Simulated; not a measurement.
BAs (zinc blende, F-43m) under volume change, the unnamed program at the HSE06 level (PAW), scaled uniformly.

| V (Å³/atom) | E − E(relaxed) (meV/atom) | P (GPa) | gap on the k-mesh (eV) |
|---|---|---|---|
| 12.359 | 58.5 | 16.58 | 1.74 |
| 12.766 | 24.7 | 10.20 | 1.78 |
| 13.173 | 5.9 | 4.72 | 1.81 |
| 13.581 | 0.0 | 0.00 | 1.84 |
| 13.988 | ___ | ___ | ___ |
| 14.396 | 20.2 | -7.56 | 1.90 |
| 14.803 | ___ | ___ | ___ |

Task: Fill in the missing entries.

Result: 
- 13.988, E − E(relaxed) (meV/atom): 5.3
- 13.988, P (GPa): -4.06
- 13.988, gap on the k-mesh (eV): 1.87
- 14.803, E − E(relaxed) (meV/atom): 43.3
- 14.803, P (GPa): -10.56
- 14.803, gap on the k-mesh (eV): 1.93

Task: What does a third-order Birch–Murnaghan fit give for V₀, B₀ and B′?

Result: V₀ = 13.58 Å³/atom, B₀ = 146 GPa, B′ = 4.0.

Task: How does the gap respond to pressure near equilibrium?

Result: dE_g/d ln V ≈ 1.0 eV, so dE_g/dP = −(dE_g/d ln V)/B₀ ≈ -7.1 meV/GPa (for the gap sampled on this mesh).

Symmetry was held in the HSE06 relaxation. The volume had grown by 17 % from a generated start cell, nearly all of it in a PBEsol relaxation run before the HSE06 one. Spin–orbit coupling is left out wherever it is not named.

Potentials: the later of the program's two PAW sets.
